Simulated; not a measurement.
A distorted cell of RuP$_{2}$ (space group Pnnm):

```yaml
crystal:
  lattice:
    - [10.15369, 0.00000, 0.00000]
    - [5.07684, 5.83876, 0.00000]
    - [0.00000, 0.00000, 2.85013]
  atoms:
    - { symbol: P, position: [0.73195, 0.86632, 0.50000] }
    - { symbol: P, position: [0.23345, 0.87742, 0.50000] }
    - { symbol: P, position: [0.26805, 0.13368, 0.50000] }
    - { symbol: P, position: [0.76655, 0.12258, 0.50000] }
    - { symbol: P, position: [0.10129, 0.60097, 0.00000] }
    - { symbol: P, position: [0.60785, 0.65529, 0.00000] }
    - { symbol: P, position: [0.89871, 0.39903, 0.00000] }
    - { symbol: P, position: [0.39215, 0.34471, 0.00000] }
    - { symbol: Ru, position: [0.00000, 0.50000, 0.50000] }
    - { symbol: Ru, position: [0.50000, 0.50000, 0.50000] }
    - { symbol: Ru, position: [0.00000, 0.00000, 0.00000] }
    - { symbol: Ru, position: [0.50000, 0.00000, 0.00000] }
```

Method: LDA (plane waves to 420 eV, PAW, scalar-relativistic). k mesh 6×6×12 (Γ-centred), Fermi-Dirac smearing 0.05 eV. Stress and pressure are positive under compression. As the smearing reaches across the gap at some points, energies and forces of such displacements shift with the k mesh and the smearing. RuP2 is run without spin polarisation. RuP2 was relaxed with its symmetry unable to fall.

Q: What forces act on the atoms (eV/Å, Cartesian)?

A: 
| atom | Fx | Fy | Fz |
|---|---|---|---|
| P1 | 0.989 | 0.893 | 0.000 |
| P2 | -0.727 | -0.659 | 0.000 |
| P3 | -0.989 | -0.893 | 0.000 |
| P4 | 0.727 | 0.659 | 0.000 |
| P5 | 5.013 | 3.306 | 0.000 |
| P6 | -3.554 | -4.831 | 0.000 |
| P7 | -5.013 | -3.306 | 0.000 |
| P8 | 3.554 | 4.831 | 0.000 |
| Ru9 | 0.000 | 0.000 | 0.000 |
| Ru10 | 0.000 | 0.000 | 0.000 |
| Ru11 | 0.000 | 0.000 | 0.000 |
| Ru12 | 0.000 | 0.000 | 0.000 |

Q: Give the stress tensor in GPa and the pressure.

A: 
```
    6.6      4.1      0.0
    4.1      9.1      0.0
    0.0      0.0      5.2
```
The pressure, a third of the trace, is 7.0 GPa.

(A displaced cell: forces are minus the slopes of the energy, force constants its curvatures, and phonons follow from these.)
